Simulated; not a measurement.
Crystals of one structure type (zinc blende) and one family of elements, relaxed and computed with plane-wave PAW LDA.

```json
[
 {"crystal": "BN", "V (Å³/atom)": "5.73", "K_Hill (GPa)": "401"},
 {"crystal": "GaN", "V (Å³/atom)": "11.05", "K_Hill (GPa)": "202"},
 {"crystal": "BP", "V (Å³/atom)": "11.32", "K_Hill (GPa)": "?"},
 {"crystal": "InP", "V (Å³/atom)": "24.72", "K_Hill (GPa)": "71.3"}
]
```

### Question
Fit a straight line to ln K against ln V and predict the withheld value.

### Answer
Least squares on the 3 shown rows: ln K = -1.19 × ln V + (8.107), with a scatter of 4 %. For BP this gives 185. The run itself gave 176, slightly further off than the scatter of the fit.

All cells were relaxed under the symmetry of their starts (and spin orders); stability against distortions was not tested throughout. Spin–orbit coupling is left out wherever it is not named.

Potentials: the earlier of the program's two PAW sets. The files were generated under PBE; for other functionals the program regenerates the frozen cores, and for LDA and PBEsol the local potential too.
